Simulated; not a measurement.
According to HSE06 (plane waves, PAW), AlN in the rock salt structure (Fm-3m) relaxes to a = 4.030 Å. Al has 6 nearest neighbours from 2.02 Å (octahedral); N has 6 nearest neighbours from 2.02 Å (octahedral).

It is gapped at this level: 6.14 eV (indirect). The valence maximum lies at Γ and the conduction minimum at X (3 equivalent valleys).

An equation-of-state fit gives a bulk modulus of 280 GPa. Bader charges are Al +2.53, N -2.53 e.

This is a known high-pressure phase of the composition, computed here at zero pressure and temperature. The HSE06 relaxation kept the symmetry of its start; its stability against distortions is not shown here. The search began from a cinnabar-type cell, which a first relaxation with PBEsol turned into rock salt; from that cell to the final HSE06 one, the volume moved by -17 %. The hybrid was solved on a coarse mesh, the path and, where they were found, the r²SCAN edge points; its band edges are the extreme levels among these.

Potentials: the later of the program's two PAW sets.
